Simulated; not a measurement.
The relaxed structure here is a generated cell of ZnSnP2: the first start was made by placing the elements on the sites of a structure type, and the end was not matched to a known phase here, so it may be hypothetical.

One stationary structure of ZnSnP₂. Space group P4/mmm (No. 123). Calculation: PBEsol (plane waves to 420 eV, PAW, scalar-relativistic).

```cif
data_P2SnZn
_chemical_formula_sum 'Zn1 Sn1 P2'
_space_group_name_H-M_alt 'P4/mmm'
_space_group_IT_number 123
_space_group_name_Hall '-P 4 2'
_cell_length_a 5.27508
_cell_length_b 5.27508
_cell_length_c 2.67593
_cell_angle_alpha 90.000
_cell_angle_beta 90.000
_cell_angle_gamma 90.000
loop_
_atom_site_label
_atom_site_type_symbol
_atom_site_symmetry_multiplicity
_atom_site_Wyckoff_symbol
_atom_site_fract_x
_atom_site_fract_y
_atom_site_fract_z
_atom_site_occupancy
Zn1 Zn 1 d 0.50000 0.50000 0.50000 1
Sn1 Sn 1 a 0.00000 0.00000 0.00000 1
P1 P 2 f 0.00000 0.50000 0.00000 1
```

Volume per atom: 18.62 Å³
Density: 5.49 g/cm³
Band gap: zero (metallic)
Density of states at the Fermi level: about 0.45 states/eV/atom (0.05 eV Fermi–Dirac broadening, 9×9×17 k-mesh)
Shortest distances: P–Sn 2.64 Å; Zn–Zn 2.68 Å; Sn–Sn 2.68 Å; P–P 2.68 Å
k-mesh: 9×9×17

Band energies at high-symmetry points (eV from the Fermi level; labels of this space group; no spin-orbit coupling), from −5 eV up to 1.5 eV:

```csv
point,energies
Γ,-2.79 -2.79 -2.76
X,-4.05 -0.48 -0.23
M,-1.56 -0.75 0.37 0.37 1.17
Z,-4.11 -2.93 -2.93 -1.76 -1.67 0.49 0.49
R,-4.90 -3.85 -2.70 -2.35 -1.69 -0.20 0.89
A,-5.00 -5.00 -3.92 -3.22 -0.74 0.70 1.27
```

No spin polarisation in the result.

The run could not lose the symmetry of its start: the end is stationary, and may be a saddle point rather than a minimum.

All atoms sit on sites fixed by symmetry, so only the cell could relax.
